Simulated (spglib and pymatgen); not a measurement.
MgSe has the cubic space group Fm-3m (No. 225), the rock salt structure, Pearson symbol cF8. Conventional cell: a = b = c = 5.467 Å, α = β = γ = 90.00°. Mg on 4a has 6 Se at 2.734 Å (octahedral). Se on 4b sees 6 Mg at 2.734 Å (octahedral). (Neighbours: up to the widest gap in distance over summed covalent radii, below 1.35, at either atom; cation-cation contacts left out.)

Compute the powder pattern for neutron radiation (λ = 1.5401 Å).

Simulated powder pattern, neutron, λ = 1.5401 Å (kinematic, ideal powder, no thermal factors, coherent scattering alone; the 30 strongest lines at most, above 1 %, up to 2θ = 90°):

| 2θ (°) | d (Å) | I/Imax (%) | hkl |
|---|---|---|---|
| 28.24 | 3.157 | 6.4 | (111) |
| 32.72 | 2.734 | 96 | (200) |
| 46.95 | 1.933 | 100 | (220) |
| 55.70 | 1.648 | 5.7 | (311) |
| 58.40 | 1.578 | 47 | (222) |
| 68.58 | 1.367 | 28 | (400) |
| 75.75 | 1.254 | 3.7 | (331) |
| 78.08 | 1.223 | 94 | (420) |
| 87.26 | 1.116 | 84 | (422) |

Coordinates from mp-10760 of the Materials Project (computed, not measured). Analysis: spglib and pymatgen, 0.01 Å.
